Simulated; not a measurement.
## CsAtCl2 (space group R-3m, from a cell of CsICl2)

Computed with an electronic-structure code (plane waves, PAW, 600 eV cutoff): PBEsol, scalar-relativistic, no spin polarisation, 6×6×6 k-mesh, Gaussian smearing of 0.05 eV; PAW files: the program's generated set soft_2.

```
Cs At Cl
1.0
     3.12547    1.80449    4.19674
    -3.12547    1.80449    4.19674
     0.00000   -3.60898    4.19674
Cs At Cl
1 1 2
Direct
  0.00000 0.00000 0.00000
  0.50000 0.50000 0.50000
  0.29213 0.29213 0.29213
  0.70787 0.70787 0.70787
```

The start was a prototype's sites filled with these elements, not a measured cell.

The cell is relaxed to zero pressure at this level.

The cell has space group R-3m (read at 0.01 Å). In it the stress is 0.00, 0.00, -0.01, 0.00, 0.00, 0.00 GPa and the largest force component 0.008 eV/Å. Each change below starts from this cell, without further relaxation. Stress is in GPa, positive in compression, in the order xx, yy, zz, yz, xz, xy; energies are counted from the cell above.

Problem. What happens when atom 4 (Cl) is moved by 0.20 Å along z?

Solution. The energy changes by 106.0 meV per cell, and the force on it along the shift is -0.926 eV/Å (−F/u = 4.63 eV/Å²). Stress: 0.14, 0.14, -3.50, 0.00, 0.00, 0.00.
```
atom  Fx (eV/Å)     Fy      Fz
 Cs1      0.000  0.000   0.023
 At2      0.000  0.000   0.516
 Cl3      0.000  0.000   0.387
 Cl4      0.000  0.000  -0.926
```

Problem. What stress follows from an engineering strain of -2 % in yz, atoms carried along?

Solution. 0.03, -0.03, -0.02, 0.14, 0.00, 0.00 GPa; the energy changes by 1.2 meV per cell.
The change of the stress over the strain gives a clamped-atom stiffness of about 6.8 GPa for this component.
In a harmonic crystal the energy would rise by V(½Cε² − σ₀ε), with σ₀ the stress of the unstrained cell, = 1.2 meV, which matches.

 Scalar-relativistic only: spin–orbit splittings of the heavy atoms' levels are missing. The cutoff lies a little under the one recommended for one of the datasets.

Time and hardware: 3 timed runs behind this (PBEsol single point; inputs of 4 atoms) needed 6.2 to 15 s of wall time each, on 4 threads (processor not recorded). The program was a development build.
